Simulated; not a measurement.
Relaxed-ion elastic tensor of AgI (rock salt, Fm-3m) in GPa (Voigt order), DFT-PBEsol with PAW potentials; density 7.27 g/cm³, 26.80 Å³ per atom.

```json
[
 {"": "1", "1": "74.0", "2": "33.5", "3": "33.5", "4": "0.0", "5": "0.0", "6": "0.0"},
 {"": "2", "1": "33.5", "2": "74.0", "3": "33.5", "4": "0.0", "5": "0.0", "6": "0.0"},
 {"": "3", "1": "33.5", "2": "33.5", "3": "74.0", "4": "0.0", "5": "0.0", "6": "0.0"},
 {"": "4", "1": "0.0", "2": "0.0", "3": "0.0", "4": "10.9", "5": "0.0", "6": "0.0"},
 {"": "5", "1": "0.0", "2": "0.0", "3": "0.0", "4": "0.0", "5": "10.9", "6": "0.0"},
 {"": "6", "1": "0.0", "2": "0.0", "3": "0.0", "4": "0.0", "5": "0.0", "6": "10.9"}
]
```

Q: Is the crystal mechanically stable?

A: Yes: the smallest eigenvalue of C is 10.9 GPa.

Q: Work out the Voigt, Reuss and Hill averages.

A: K_V = 47.0, K_R = 47.0, K_H = 47.0; G_V = 14.6, G_R = 13.3, G_H = 14.0 GPa.

Q: Give Young's modulus, Poisson's ratio, Pugh's ratio and the universal anisotropy index.

A: E = 9KG/(3K + G) = 38.2 GPa; ν = 0.36; K/G = 3.36 (ductile by the Pugh limit of 1.75); A_U = 5G_V/G_R + K_V/K_R − 6 = 0.48.

Q: Estimate the sound speeds and the Debye temperature.

A: v_l = √((K + 4G/3)/ρ) = 3000 m/s, v_t = √(G/ρ) = 1390 m/s, mean 1560 m/s; Θ = (h/k)(3n/4πV)^(1/3) v_m = 155 K.

Q: Give the Zener ratio and Young's modulus along [100], [110] and [111].

A: A = 2C44/(C11 − C12) = 0.54; 1/E = S11 − 2(S11 − S12 − S44/2)Γ with Γ = 0, 1/4, 1/3 gives 53.2, 33.9, 30.3 GPa.

This is a known high-pressure phase of the composition, computed here at zero pressure and temperature. The PBEsol relaxation kept the symmetry of its start; its stability against distortions is not shown here. The run is not spin-polarised. Spin–orbit coupling is left out wherever it is not named.

Potentials: the earlier of the program's two PAW sets. The files were generated under PBE; for other functionals the program regenerates the frozen cores, and for LDA and PBEsol the local potential too.
